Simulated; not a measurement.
Ti2N:
```
CELL_PARAMETERS angstrom
      4.95207     0.00000     0.00000
      0.00000     4.95207     0.00000
      0.00000     0.00000     3.03320
ATOMIC_POSITIONS crystal
  Ti 0.79709 0.20291 0.50000
  Ti 0.20291 0.79709 0.50000
  Ti 0.29709 0.29709 0.00000
  Ti 0.70291 0.70291 0.00000
  N  0.50000 0.50000 0.50000
  N  0.00000 0.00000 0.00000
```

Relaxed with PBE. Special points in fractions of this cell's reciprocal vectors: Γ (0.000, 0.000, 0.000); X (0.000, 0.500, 0.000); M (0.500, 0.500, 0.000); Z (0.000, 0.000, 0.500); R (0.000, 0.500, 0.500); A (0.500, 0.500, 0.500).

Question: List the band energies nearest the Fermi level at these points for PBE in a plane-wave PAW code.

Answer: In eV from the Fermi level; about four levels below and three above (degenerate sets whole), none deeper than 8.9 eV; points with the same levels are listed once.

| k | below | above |
|---|---|---|
| Γ | -3.68 -3.31 -1.82 -0.33 | 0.42 0.53 0.90 0.90 |
| X | -1.94 -1.94 -0.86 -0.86 | 1.07 1.07 1.20 1.20 |
| M | -1.38 -1.38 -0.98 -0.98 | 0.95 0.95 1.04 1.04 |
| Z | -1.15 -1.15 -1.14 -1.14 | 1.70 1.70 2.16 2.16 |
| R | -1.12 -1.12 -0.72 -0.72 | 1.34 1.34 2.34 2.34 |
| A | -0.75 -0.75 -0.70 -0.70 | 0.86 0.86 2.16 2.16 |

Space group P4_2/mnm (anti-rutile). The first step of the workflow began from a Materials Project structure, measured or hypothetical; the Crystallography Open Database files this formula in space group No. 136, but the cells were not matched. Whether it is the stable phase at ambient conditions was not checked. Symmetry was held in the PBE relaxation; whether a distortion lowers the energy is not shown. The run is not spin-polarised.

Potentials: the earlier of the program's two PAW sets.
